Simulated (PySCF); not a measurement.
A molecule has these computed properties:

```
Property                                                                                            Value
----------------------------------------------------------------------------------------------  ---------
orbital gap (PBE/def2-TZVP, PySCF; gas phase, geometry B3LYP-D3(BJ)/def2-SVP)                     2.17 eV
mean static polarisability (ωB97X/def2-TZVP, PySCF; gas phase, geometry B3LYP-D3(BJ)/def2-SVP)  135 bohr³
highest occupied level (ωB97X/def2-TZVP, PySCF; gas phase, geometry B3LYP-D3(BJ)/def2-SVP)      -14.04 eV
orbital gap (ωB97X/def2-TZVP, PySCF; gas phase, geometry B3LYP-D3(BJ)/def2-SVP)                   7.87 eV
highest occupied level (PBE/def2-TZVP, PySCF; gas phase, geometry B3LYP-D3(BJ)/def2-SVP)        -10.99 eV
mean static polarisability (PBE/def2-TZVP, PySCF; gas phase, geometry B3LYP-D3(BJ)/def2-SVP)    141 bohr³
```

Q: To which candidate do these values belong?
A) H7HfN3O (SMILES [NH2][Hf]([NH2])([NH2])[OH])
B) H2F2HfS2 (SMILES [F][Hf]([F])([SH])[SH])
C) HF2IOSi (SMILES O[Si](F)(F)I)
D) HfI3+ (SMILES [I][Hf+]([I])[I])

A: D, HfI3+ (SMILES [I][Hf+]([I])[I]). The others differ: H2F2HfS2 (SMILES [F][Hf]([F])([SH])[SH]) has orbital gap 3.71 eV (PBE/def2-TZVP, PySCF) and highest occupied level -6.91 eV (PBE/def2-TZVP, PySCF); HF2IOSi (SMILES O[Si](F)(F)I) has orbital gap 5.42 eV (PBE/def2-TZVP, PySCF) and highest occupied level -7.09 eV (PBE/def2-TZVP, PySCF); H7HfN3O (SMILES [NH2][Hf]([NH2])([NH2])[OH]) has orbital gap 4.73 eV (PBE/def2-TZVP, PySCF; gas phase, geometry r2SCAN-D4/def2-SVP) and highest occupied level -5.28 eV (PBE/def2-TZVP, PySCF; gas phase, geometry r2SCAN-D4/def2-SVP).
